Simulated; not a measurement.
## Is this InF2 stable against decomposition?

These are results of DFT PBE, scalar-relativistic, plane waves, PAW, not measurements. All cells share a 420 eV cutoff and Γ-centred k meshes spaced at most about 0.3 Å⁻¹ (about 0.25 or finer for metals, 2π included). No spin polarisation.

Formation energies are uncorrected and refer to the elements' standard structures at the same level (F₂ as a molecule).

All energies are static (0 K, no zero-point motion). In InF2 p-3m1 an odd number of electrons in the primitive cell allows no gap without spin; a larger cell or a magnetic state could open one. A magnetic state wasn't ruled out in cells without spin, among them InF2 p-3m1.

The competitors are the elements and 1 reference phase of this chemical system (from databases or known types: InF3), relaxed at the same level; other known phases may be missing.

The candidate was reached from: MnO2 type, changed on relaxing. This is a two-dimensional sheet: the third axis spans vacuum and isn't periodic.

```
In F
1.0
     3.69394    0.00000    0.00000
    -1.84697    3.19904    0.00000
     0.00000    0.00000   28.24004
In F
1 2
Direct
  0.66667 0.33333 0.30053
  0.00000 0.00000 0.33544
  0.33333 0.66667 0.26562
```

The lowest competing mixture at this composition:

```tsv
phase	space group	source	share of atoms	ΔE_f (eV/atom)
In	-	element	0.1111	-0.0017
InF3	R-3c (No. 167)	COD	0.8889	-2.493
```

The lowest database cell of In (-0.0017) lies slightly below the reference, hence the non-zero entry.

Q: What are the hull's energy here, the candidate's formation energy and its margin?

A: The hull lies at -2.216 eV/atom, the weighted sum of the last column. The candidate has -1.976 eV/atom, which is 0.24 eV/atom above it. The rivals are bulk phases, so the margin includes the cost of making a free sheet. Checks: no imaginary mode at Γ (other wave vectors untested).
